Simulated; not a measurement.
SnS in space group Pnma (No. 62; Sn on 4c, S on 4c), r²SCAN in a plane-wave PAW code, all energies at zero smearing, with the estimated change up to a 700 eV cutoff added, with one set of potentials and settings (totals compare only within such a set). Cell of 8 atoms (4 Sn, 4 S): -27781.735 eV.

| element | reference phase | E (eV/atom) |
|---|---|---|
| Sn | Fd-3m, 2 atoms in the cell | -6038.6401 |
| S | P2/c, 32 atoms in the cell | -905.8156 |

Formation energy per atom, worked out: (-27781.735 − 4×(-6038.6401) − 4×(-905.8156))/8 = -0.489 eV/atom (-47 kJ per mol of atoms), at 0 K, without zero-point energy or fitted corrections.

Symmetry was held in the r²SCAN relaxation. A crystal of weakly bound layers computed without a dispersion correction: the cell and the soft elastic constants depend strongly on that. The references are the lowest solids computed at this level, not always the standard phases. Spin–orbit coupling is left out wherever it is not named.

Potentials: the later of the program's two PAW sets.
